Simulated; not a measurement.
CeO₂:
```yaml
crystal:
  lattice:
    - [0.00000, 2.73208, 2.73208]
    - [2.73208, 0.00000, 2.73208]
    - [2.73208, 2.73208, 0.00000]
  atoms:
    - { symbol: Ce, position: [0.00000, 0.00000, 0.00000] }
    - { symbol: O, position: [0.25000, 0.25000, 0.25000] }
    - { symbol: O, position: [0.75000, 0.75000, 0.75000] }
```

Relaxed with PBE.

Problem. Map the electron localisation function on the plane through (0.000, 0.000, 0.000) spanned by u = [1, 0, 0] and v = [-1, 1, 1] in lattice vectors, from plane-wave PAW PBE.

Solution. x is the fraction of u, y of v (the angle between them is 90°; rows are the nearest grid lines); atoms in the plane: Ce at (0.00, 0.00), O at (0.50, 0.25), O at (0.50, 0.75).
```
|00699720000002799600|
|02799621111112699720|
|78998412455421489987|
|99973258999985237999|
|88631379877897313688|
|43211589744798511234|
|00002688633688620000|
|00013789866898731000|
|00013689988998631000|
|00001356777765310000|
|00000122333322100000|
|00000000000000000000|
|00000000000000000000|
|00000122333322100000|
|00001356777765310000|
|00013689988998631000|
|00013789866898731000|
|00002688633688620000|
|43211589744798511234|
|88631379877897313688|
|99973258999985237999|
|78998412455421489987|
|02799621111112699720|
|00699720000002799600|
```
Scale: ten equal steps from 0.000 (start of '0') to 0.905 (end of '9'), in the order '0123456789'; x runs from 0.000 to 1.00, y from 0.000 (bottom) to 1.00 (top).

The density is the valence pseudo-density with augmentation charge, so density and ELF within about 1 Å of a nucleus are not all-electron values.

Space group Fm-3m (fluorite). The PBE relaxation kept the symmetry of its start; phonons on a q-mesh show no instability. The workflow began spin-polarised and lost its moments. The 4f shell is in the valence. No Hubbard U is applied. Spin–orbit coupling is left out wherever it is not named.

Potentials: the later of the program's two PAW sets.
